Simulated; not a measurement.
# Formation energy of AuCu3-type PaPb₃

Level of theory: DFT, PBEsol, scalar-relativistic, collinear spin; plane waves to 420 eV with PAW datasets, Γ-centred 8×8×8 mesh, 0.05 eV Gaussian smearing; PAW files: the program's generated set soft_2.

The structure was built from a prototype; whether the compound forms in it isn't claimed.

It takes space group Pm-3m (No. 221, cubic). The conventional cell has a = 4.736 Å, b = 4.736 Å, c = 4.736 Å, α = 90.00°, β = 90.00°, γ = 90.00°. Pa (site symmetry m-3m) has 12 Pb at 3.35 Å as nearest neighbours. Pb (site symmetry 4/mmm) is surrounded by 4 Pa at 3.35 Å and 8 Pb at 3.35 Å. (Shells end 15 % past the nearest neighbour.)

The elements were computed in their standard states with the same datasets, cutoff and functional (metals past bismuth relaxed, though not below 94.5 % of their measured volumes, the rest of the way estimated from pressure and bulk modulus). Total energies depend on the potentials used, so only differences within one code and one set of settings carry meaning.

Energy of the relaxed cell (4 atoms, smearing extrapolated to zero): -48731.908 eV. Elements, in eV/atom: Pa -13466.883, Pb -11754.948.

**Question.** What is the formation energy?

**Answer.** [-48731.908 − (1 × -13466.883 + 3 × -11754.948)] / 4 = -0.05 eV/atom, or -4 kJ per mole of atoms.

The value is for 0 K, without zero-point energy. A negative value shows stability against the elements alone, not against other compounds or structures.

The calculation's cell holds 55 valence electrons, an odd number. Without magnetic order each band takes two, so one stays part-filled and the crystal must be a metal. (Only strong correlation, outside this picture, could make a Mott insulator of it.)

No spin–orbit coupling, a notable omission for heavy elements. The starting moments died out; a magnetic state reached from other starts isn't excluded.

Cost: 5 of the runs behind this (inputs of 4 atoms) took 5.9 to 12 s of wall time each (median 6.4 s), on 4 threads (processor not recorded). The program was a development build.
